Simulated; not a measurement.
GeSe (GeS type, space group Pnma)

```xyz
8
Lattice="10.9665 0.0000 0.0000 0.0000 3.7980 0.0000 0.0000 0.0000 4.5463" Properties=species:S:1:pos:R:3 pbc="T T T"
Ge     1.3649     0.9495     0.5269
Ge     4.1183     2.8485     2.8001
Ge     9.6016     2.8485     4.0194
Ge     6.8482     0.9495     1.7463
Se     9.3406     0.9495     2.3224
Se     7.1092     2.8485     0.0492
Se     1.6259     2.8485     2.2239
Se     3.8574     0.9495     4.4971
```

The slice is a (001) plane (indices of the conventional cell) through the point (0.852, 0.250, 0.511) (fractional), spanned by u = [010] and v = [100] in vectors of this cell: u (3.80 Å) and v (10.97 Å, at 90° to u). It covers one period; positions are fractions (u, v).

Level of theory: r2SCAN+rVV10 (plane waves to 500 eV, PAW, scalar-relativistic). k mesh 3×9×7. Inside the PAW spheres the values are not all-electron values, and peaks at nuclei hang on which shells count as valence. GeSe was relaxed with its symmetry unable to fall.

### Question
Sketch the electron localisation function (ELF) on this plane as a map.

### Answer
| v \ u | 0.00 | 0.18 | 0.36 | 0.55 | 0.73 | 0.91 |
|---|---|---|---|---|---|---|
| 0.88 | 0.63 | 0.42 | 0.06 | 0.02 | 0.19 | 0.58 |
| 0.75 | 0.37 | 0.55 | 0.20 | 0.04 | 0.55 | 0.47 |
| 0.62 | 0.17 | 0.13 | 0.69 | 0.77 | 0.35 | 0.13 |
| 0.50 | 0.04 | 0.30 | 0.40 | 0.23 | 0.41 | 0.08 |
| 0.38 | 0.04 | 0.38 | 0.75 | 0.80 | 0.64 | 0.10 |
| 0.25 | 0.07 | 0.62 | 0.80 | 0.70 | 0.78 | 0.20 |
| 0.12 | 0.64 | 0.30 | 0.04 | 0.04 | 0.09 | 0.56 |
| 0.00 | x | 0.74 | 0.52 | 0.14 | 0.75 | x |

Values: electron localisation function (ELF). Points within 0.5 Å of a nucleus are blanked (x), as the pseudised field means little there.
